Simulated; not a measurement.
BaS (rock salt, Fm-3m) under volume change, HSE06 in a plane-wave PAW code, scaled uniformly.

```json
[
 {"V (Å³/atom)": "29.934", "E − E(relaxed) (meV/atom)": "43.5", "P (GPa)": "5.14", "gap on the k-mesh (eV)": "2.96"},
 {"V (Å³/atom)": "30.921", "E − E(relaxed) (meV/atom)": "18.3", "P (GPa)": "3.14", "gap on the k-mesh (eV)": "3.03"},
 {"V (Å³/atom)": "31.908", "E − E(relaxed) (meV/atom)": "4.3", "P (GPa)": "1.44", "gap on the k-mesh (eV)": "3.08"},
 {"V (Å³/atom)": "32.895", "E − E(relaxed) (meV/atom)": "0.0", "P (GPa)": "0.00", "gap on the k-mesh (eV)": "3.13"},
 {"V (Å³/atom)": "33.882", "E − E(relaxed) (meV/atom)": "3.9", "P (GPa)": "-1.22", "gap on the k-mesh (eV)": "3.17"},
 {"V (Å³/atom)": "34.868", "E − E(relaxed) (meV/atom)": "14.6", "P (GPa)": "-2.26", "gap on the k-mesh (eV)": "3.20"},
 {"V (Å³/atom)": "35.855", "E − E(relaxed) (meV/atom)": "31.3", "P (GPa)": "-3.14", "gap on the k-mesh (eV)": "3.23"}
]
```

### Question
What does a third-order Birch–Murnaghan fit give for V₀, B₀ and B′?

### Answer
V₀ = 32.90 Å³/atom, B₀ = 44.1 GPa, B′ = 4.5.

### Question
How does the gap respond to pressure near equilibrium?

### Answer
dE_g/d ln V ≈ 1.4 eV, so dE_g/dP = −(dE_g/d ln V)/B₀ ≈ -33 meV/GPa (for the gap sampled on this mesh).

Symmetry was held in the HSE06 relaxation. Scalar-relativistic: spin–orbit coupling is off unless named, which matters more the heavier the elements.

Potentials: the later of the program's two PAW sets.
